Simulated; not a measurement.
Problem. Monolayer Be2Si (1T M2X-type, P-3m1 in the vacuum cell, 3 atoms) is relaxed with the unnamed program at the r²SCAN+D4 level (PAW). What in-plane lattice and thickness result?

Solution. a = 2.393 Å; 4.00 Å between the outermost nuclei.

Electronic character: metallic. Work function: 4.67 eV. Bader charges: Be +0.85, Si -1.70 e.

The layer was typed in or built on a layer type; whether it exists free-standing was not checked. The cell was relaxed with r²SCAN+D4 under the symmetry of its start; its stability against distortions is not shown here.

Potentials: the later of the program's two PAW sets.
